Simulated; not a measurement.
Data sheet: TeMo (DFT)

TeMo:
```
CELL_PARAMETERS angstrom
      0.00000     2.77425     2.77425
      2.77425     0.00000     2.77425
      2.77425     2.77425     0.00000
ATOMIC_POSITIONS crystal
  Mo 0.00000 0.00000 0.00000
  Te 0.50000 0.50000 0.50000
```

Space group Fm-3m (No. 225), rock salt; conventional cell a = b = c = 5.5485 Å, α = β = γ = 90.00°.

Method: the unnamed program at the r²SCAN level (PAW). Structure relaxed to zero pressure with the same functional. Other levels are named where they apply.

### Cell and energy

```yaml
volume_per_atom: 21.35 Å³
density: 8.69 g/cm³
Formation energy from the elements (no fitted shifts): 0.92 eV/atom
```

### Electronic structure

```yaml
electronic_character: metallic (no gap)
Density of states at the Fermi level: 1.3 states/eV per atom (mean over ±0.08 eV)
Gap with spin–orbit coupling: none (metallic)
```

### Mechanics

```yaml
Bulk modulus (Birch–Murnaghan fit): 118 GPa
Pressure derivative B′: 4.8
Elastic constants (relaxed ions, GPa): C11 = 277, C12 = 39.1, C44 = -58.9
mechanical_stability: unstable (C has a negative eigenvalue)
```

### Charges

```yaml
bader_charges: Mo +0.63, Te -0.63 e
```

The start of the workflow was typed in or built on a structure type; neither database checked (COD, Materials Project) lists it. Its standing as an ambient phase is unchecked. Symmetry was held in the r²SCAN relaxation. The run is not spin-polarised. Its formation energy is positive at this level, and with C44 negative the cell is unstable to shear, so it is not even metastable here: rock-salt TeMo is a hypothetical structure held by symmetry. As this level gives no gap, shear constants depend on the k-mesh and smearing (Fermi–Dirac, 0.1 eV here). On the denser mesh and wider smearing of the elastic run this cell carries a stress of 0.6 GPa. The references are the lowest solids computed at this level, not always the standard phases. Spin–orbit coupling is left out wherever it is not named.

Potentials: the earlier of the program's two PAW sets. The files were generated under PBE; for other functionals the program regenerates the frozen cores, and for LDA and PBEsol the local potential too.
